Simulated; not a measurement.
A short materials screen. A metal film that reacts with Si consumes substrate; on a shallow junction the depth consumed per thickness of contact matters as much as the driving force.

The reference row is NiSi. 10 nm of metal is deposited and fully reacted. All products have no gap at this level.

Computed with a plane-wave PAW program. volume per atom: r²SCAN, relaxed cell; metal volume, Si volume: r²SCAN, the element in its room-temperature structure; ΔH_f: r²SCAN, 0 K, against the elements in the same set-up, no fitted corrections.

Runs started from generated or typed cells of the structure named: NbSi2; Ni2Si; WSi2; TiSi2; Co2Si; NiSi2; NiSi. Not checked to be the ambient phase: Fe3Si (Fm-3m, cF16); Ti5Si3 (P6₃/mcm, hP16). No claim is made that these are known or stable phases: Rh2Si (Pnma, oP12); YSi2 (C2/c, mS12); TaSi2 (P6₄22, hP9). Of the phases: C49 TiSi2 is the metastable form in films. Magnetic states: Fe3Si (Fm-3m, cF16) ferromagnetic, as set for this run; Co2Si ferromagnetic, the lowest of the collinear orders tried. Magnetic at some levels of our runs and not at others: VSi2. Functionals of the SCAN family are commonly reported to give itinerant 3d magnets too large moments and volumes. Run without spin polarisation: Ni2Si, VSi2, NiSi2, NiSi. Spin–orbit coupling is left out unless named. No other phase of the formula is at hand at the same level beside Rh2Si (Pnma, oP12), Ti5Si3 (P6₃/mcm, hP16). ΔH_f counts from the lowest computed solid of each element: Co (P6_3/mmc, ferromagnetic), Fe (Im-3m, ferromagnetic), Mo (Im-3m), Nb (Im-3m), Ni (Fm-3m, ferromagnetic), Rh (Fm-3m), Si (Fd-3m), Ta (Im-3m), Ti (P6/mmm), V (Im-3m), W (Im-3m), Y (P6_3/mmc).

The figures follow from the printed values by these rules: Si consumed = metal thickness × y × V(Si)/V(metal); product = metal thickness × (1 + y) × V/V(metal); ratio = consumed/product; volume change = product/(metal + consumed) − 1.

| crystal | Si atoms per metal atom | V (Å³/atom) | V of the metal (Å³/atom) | V of Si (Å³/atom) | ΔH_f (eV/atom) | Si consumed (nm) | product thickness (nm) | consumed per nm of product | volume change (%) |
|---|---|---|---|---|---|---|---|---|---|
| Rh2Si (Pnma, oP12) | 0.500 | 13.13 | 13.72 | 20.17 | −0.749 | 7.35 | 14.35 | 0.51 | −17 |
| NbSi2 (P6₂22) | 2.000 | 14.56 | 18.00 | 20.17 | −0.536 | 22.41 | 24.27 | 0.92 | −25 |
| Ni2Si (Pnma) | 0.500 | 10.66 | 10.52 | 20.17 | −0.530 | ? | ? | ? | ? |
| Mo3Si (Pm-3n) | 0.333 | 14.55 | 15.63 | 20.17 | −0.334 | ? | ? | ? | ? |
| WSi2 (I4/mmm) | 2.000 | 13.41 | 15.90 | 20.17 | −0.314 | 25.37 | 25.30 | 1.00 | −28 |
| TiSi2 (Cmcm) | 2.000 | 14.16 | 17.31 | 20.17 | −0.547 | 23.30 | 24.54 | 0.95 | −26 |
| Fe3Si (Fm-3m, cF16) | 0.333 | 11.09 | 11.78 | 20.17 | −0.201 | 5.70 | 12.55 | 0.45 | −20 |
| Ti5Si3 (P6₃/mcm, hP16) | 0.600 | 15.33 | 17.31 | 20.17 | −0.803 | 6.99 | 14.17 | 0.49 | −17 |
| Co2Si (Pnma) | 0.500 | 10.44 | 10.61 | 20.17 | −0.328 | 9.51 | 14.76 | 0.64 | −24 |
| YSi2 (C2/c, mS12) | 2.000 | 19.16 | 33.49 | 20.17 | −0.581 | 12.05 | 17.16 | 0.70 | −22 |
| VSi2 (P6₂22) | 2.000 | 12.49 | 13.26 | 20.17 | −0.464 | 30.42 | 28.26 | 1.08 | −30 |
| NiSi2 (Fm-3m) | 2.000 | 13.01 | 10.52 | 20.17 | −0.351 | 38.35 | 37.10 | 1.03 | −23 |
| NiSi (Pnma), reference | 1.000 | 11.90 | 10.52 | 20.17 | −0.477 | 19.17 | 22.62 | 0.85 | −22 |
| TaSi2 (P6₄22, hP9) | 2.000 | 14.41 | 18.05 | 20.17 | −0.460 | ? | ? | ? | ? |

Problem. Some entries are withheld; supply them.

Solution. 
- Mo3Si: Si consumed: 10 × 0.333 × 20.17/15.63 = 4.30 nm; product thickness: 10 × (1 + 0.333) × 14.55/15.63 = 12.41 nm; Si consumed per nm of product: 4.30/12.41 = 0.35; volume change: 100 × (12.41/(10 + 4.30) − 1) = −13 %.
- TaSi2 (P6₄22, hP9): Si consumed: 10 × 2.000 × 20.17/18.05 = 22.35 nm; product thickness: 10 × (1 + 2.000) × 14.41/18.05 = 23.95 nm; Si consumed per nm of product: 22.35/23.95 = 0.93; volume change: 100 × (23.95/(10 + 22.35) − 1) = −26 %.
- Ni2Si: Si consumed: 10 × 0.500 × 20.17/10.52 = 9.59 nm; product thickness: 10 × (1 + 0.500) × 10.66/10.52 = 15.20 nm; Si consumed per nm of product: 9.59/15.20 = 0.63; volume change: 100 × (15.20/(10 + 9.59) − 1) = −22 %.

By Si consumed per nm of product (lowest first): Mo3Si (0.35 ± 0.011), Fe3Si (Fm-3m, cF16) (0.45 ± 0.014), Ti5Si3 (P6₃/mcm, hP16) (0.49 ± 0.016) ≈ Rh2Si (Pnma, oP12) (0.51 ± 0.016), Ni2Si (0.63 ± 0.020) ≈ Co2Si (0.64 ± 0.020), YSi2 (C2/c, mS12) (0.70 ± 0.022), NiSi (0.85 ± 0.027), NbSi2 (0.92 ± 0.029) ≈ TaSi2 (P6₄22, hP9) (0.93 ± 0.029) ≈ TiSi2 (0.95 ± 0.030), WSi2 (1.00 ± 0.032) ≈ NiSi2 (1.03 ± 0.033), VSi2 (1.08 ± 0.034). The ± follows from allowances picked for this note (volume per atom 1 %, 3 % for the model), carried to first order and added in quadrature; ≈ joins neighbours closer than their two ± added in quadrature. At the edge of that rule, so that a last digit could turn the call: VSi2 and NiSi2. On this figure 7 of 13 candidates do clearly better than the reference.

Which phase forms first is kinetic; barrier heights, resistivities and agglomeration are not treated. Phases over 50 meV/atom above the lowest one at hand were not drawn (by r²SCAN where it compared them, else by the largest value; a layered or molecular lowest phase counts only with a dispersion term); other phases could lie lower still. Rows were sampled with a lean to familiar crystals, related or not, whatever their agreement with measurement; tables with many equal figures were not kept. Limits of the draw: ΔH_f under −0.03 eV/atom; for ΔH_f, runs without a dispersion term, no Mn, and elements whose lowest cell is their usual one, save Ti, where P6/mmm (ω) comes out below the usual hcp cell at this level. As a rule kept out of such tables: 4f compounds, cells found unstable in the tests at hand, and runs set to a pressure or over 12 % in volume from the crystal's fullest run.
